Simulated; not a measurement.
Input:

KCrF₆:
```
KCrF6
1.0
    3.64897     2.10674     2.38323
   -3.64897     2.10674     2.38323
    0.00000    -4.21347     2.38323
K Cr F
1 1 6
Cartesian
  0.00000   0.00000   0.00000
  0.00000   0.00000   3.57485
  1.07375   0.96316   2.55216
 -1.07375  -0.96316   4.59753
 -1.37099   0.44832   2.55216
  1.37099  -0.44832   4.59753
  0.29724  -1.41147   2.55216
 -0.29724   1.41147   4.59753
```
The run is spin-polarised.

This is the r²SCAN-relaxed structure.

All from the unnamed program at the r²SCAN level (PAW), unless another level is named. Predict the Bader charges.

K +0.93, Cr +2.48, F -0.57 e.

Space group R-3. The workflow started from a Materials Project entry (that database holds measured and hypothetical structures alike); the Crystallography Open Database copy checked does not list it. Whether it is the stable phase at ambient conditions was not checked. Symmetry was held in the r²SCAN relaxation; its stability against distortions is not shown here. Spin order of the final state: ferromagnetic, chosen from 3 collinear starts compared on coarse meshes (ties went to the first, and starts can fall back to one state), not a proven ground state. Other orbital occupations within this spin state were not tried. No Hubbard U is applied.

Potentials: the later of the program's two PAW sets.
